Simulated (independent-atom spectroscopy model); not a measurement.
Simulated: refractive index n = 1 − δ + i β from Henke atomic scattering factors, independent atoms; the tables cover 30 eV to 30 keV.

The intended calculation: Tb₂Ga₉Co₃, density 8.403 g/cm³, photon energy 1740 eV.

Q: This was typed. What does the program do?

```yaml
formula: Tb3Ga9Co2
density: 8.403   # g/cm3
photon_energy: 1740   # eV
```

A: It runs and returns δ = 4.331e-04, β = 1.805e-04. The atom counts were typed in reverse order, Tb₃Ga₉Co₂ for Tb₂Ga₉Co₃. The sound input gives δ = 4.503e-04 and β = 1.735e-04.
